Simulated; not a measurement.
PbTe (rock salt)

```xyz
2
Lattice="0.0000 3.1899 3.1899 3.1899 0.0000 3.1899 3.1899 3.1899 0.0000" Properties=species:S:1:pos:R:3 pbc="T T T"
Te     3.1899     3.1899     3.1899
Pb     0.0000     0.0000     0.0000
```

The slice is a {110} plane (indices of the conventional cell) through the point (0.500, 0.500, 0.500) (fractional), spanned by u = [100] and v = [1 -1 -1] in vectors of this cell: u (4.51 Å) and v (6.38 Å, at 90° to u). It covers one period; positions are fractions (u, v).

These are LDA (plane waves to 420 eV, PAW, scalar-relativistic) values and carry that method's errors. k mesh 9×9×9. Near the nuclei the fields are pseudised (PAW); where an atom keeps semicore shells as valence, they peak there. PbTe was relaxed with its symmetry unable to fall. Spin-orbit coupling is left out, though Pb and Te are heavy. The relaxation of PbTe began in Pnma and ended in this group.

Predict the map of the electron localisation function (ELF) on the slice.


```
|xxxx++%%@@**..  ..**@@%%++xx|
|==++##@@@@++..  ..++@@@@##++|
|%%%%@@@@##--      --##@@@@%%|
|@@@@@@##==..      ..==##@@@@|
|++++==::..          ..::==++|
|====--::..          ..::--==|
|****++==::          ::==++**|
|--++**++--..      ..--++**++|
|xxxx++**==..      ..==**++xx|
|xxxx==**==::      ::==**==xx|
|xxxx++**==..      ..==**++xx|
|--++**++--..      ..--++**++|
|****++==::          ::==++**|
|====--::..          ..::--==|
|++++==::..          ..::==++|
|@@@@@@##==..      ..==##@@@@|
|%%%%@@@@##--      --##@@@@%%|
|==++##@@@@++..  ..++@@@@##++|
|xxxx++%%@@**..  ..**@@%%++xx|
|xxxx==%%@@**..  ..**@@%%==xx|
```
Scale: ten equal steps from 0.02 (start of ' ') to 0.65 (end of '@'), in the order ' .:-=+*#%@'. Values: electron localisation function (ELF). The map has 14 points along u (two characters each, u = 0 at the left) and 20 along v (v = 0 in the bottom row). Points within 0.5 Å of a nucleus are blanked (x), as the pseudised field means little there.
